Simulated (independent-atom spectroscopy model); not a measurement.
# X-ray reflectivity of CeO₂ / Co / Sc / Si

Model calculation of the specular X-ray reflectivity by Parratt recursion with Névot-Croce roughness and Henke factors; no beam divergence or background; θ is the grazing angle of incidence, not 2θ. Photon energy 17479.3 eV; layers from the top.

```tsv
layer	density (g/cm³)	thickness (nm)	roughness of its top (nm)
CeO₂	6.75	1.92	0.64
Co	7.96	26.6	0.64
Sc	2.59	29.4	1
Si	2.33	substrate	0.82
```

| θ (°) | log₁₀ R |
| --- | --- |
| 0.06 | -0.01 |
| 0.07 | -0.01 |
| 0.08 | -0.02 |
| 0.09 | -0.02 |
| 0.1 | -0.02 |
| 0.11 | -0.03 |
| 0.12 | -0.03 |
| 0.13 | -0.03 |
| 0.14 | -0.04 |
| 0.15 | -0.05 |
| 0.16 | -0.06 |
| 0.17 | -0.09 |
| 0.18 | -0.17 |
| 0.19 | -0.60 |
| 0.2 | -0.95 |
| 0.21 | -0.75 |
| 0.22 | -1.06 |
| 0.23 | -1.98 |
| 0.24 | -1.62 |
| 0.25 | -1.32 |
| 0.26 | -1.41 |
| 0.27 | -1.80 |
| 0.28 | -2.65 |
| 0.29 | -2.37 |
| 0.3 | -1.94 |
| 0.31 | -1.89 |
| 0.32 | -2.09 |
| 0.33 | -2.58 |
| 0.34 | -3.39 |
| 0.35 | -2.85 |
| 0.36 | -2.47 |
| 0.37 | -2.42 |
| 0.38 | -2.59 |
| 0.39 | -3.02 |
| 0.4 | -3.82 |
| 0.41 | -3.51 |
| 0.42 | -3.04 |
| 0.43 | -2.91 |
| 0.44 | -3.01 |
| 0.45 | -3.34 |

The reflectivity stays below one half from 0.19° on. Away from its ends the grid shows 5 minima deeper than 0.02 in log₁₀ R, and log₁₀ R is -3.3 at 0.45°. Above the critical angle this step would barely resolve the fastest fringes.
